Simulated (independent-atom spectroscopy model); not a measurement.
**Ion backscattering of CaHfS₃**

Material: CaHfS₃, density 4.732 g/cm³ (from a DFT-relaxed cell). Calculated for a thin film: kinematic factor at the mean atomic weight, Rutherford cross section in the laboratory frame with L'Ecuyer screening, area = atoms × cross section. Energy loss, isotope splitting and nuclear resonances are left out, resolution is ideal, and atoms about as light as the ion give no peak.

Input settings:

```yaml
task: "rbs"
elements: ["Ca", "Hf", "S"]
counts: [1, 1, 3]
density: 4.732   # g/cm^3
ion: "He"
ion_energy: 2.0   # MeV
scattering_angle: 160   # deg
```

Conditions: 2 MeV ⁴He ions, scattering angle 160°.

```
energy (keV)  assignment  relative intensity  kinematic factor  cross section (b/sr)
        1229           S                14.6            0.6145                 0.342
        1356          Ca                 7.7            0.6779                 0.539
        1833          Hf               100.0            0.9167                  7.03
```
